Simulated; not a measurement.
Values for one crystal, relaxed and computed with plane-wave PAW PBEsol; other levels are named.

| Property | Result |
|---|---|
| Volume per atom | 34.40 Å³ |
| Band gap | 0.50 eV (direct) |
| Bulk modulus (Birch–Murnaghan fit) | 26.5 GPa |
| Conduction-band minimum | at Γ |
| Hole effective mass, band 2 of 2 at the edge | 0.047 along x, 0.44 along z (mₑ) |
| Electron effective mass | 0.047, 0.047, 0.096 mₑ (principal values) |
| Hole effective mass, band 1 of 2 at the edge | 0.47 along x, 0.44 along z (mₑ) |

Task: Which of these materials gives this?
A) In2O3, corundum
B) In2HgTe4, I-4 (In on 2d, In on 2b, Hg on 2a, Te on 8g)
C) Zn3InGaO6, R3m (Pearson symbol hR11)
D) MgCdTe2, R3m (Mg on 3a, Cd on 3a, Te on 3a, Te on 3a)

Result: B, In2HgTe4, I-4 (In on 2d, In on 2b, Hg on 2a, Te on 8g)

The first step of the workflow began from a Materials Project structure, measured or hypothetical; the Crystallography Open Database files this formula in space group No. 82, but the cells were not matched. Whether it is the stable phase at ambient conditions was not checked. Symmetry was held in the PBEsol relaxation; whether a distortion lowers the energy is not shown. Spin–orbit coupling is left out wherever it is not named.

Potentials: the later of the program's two PAW sets.
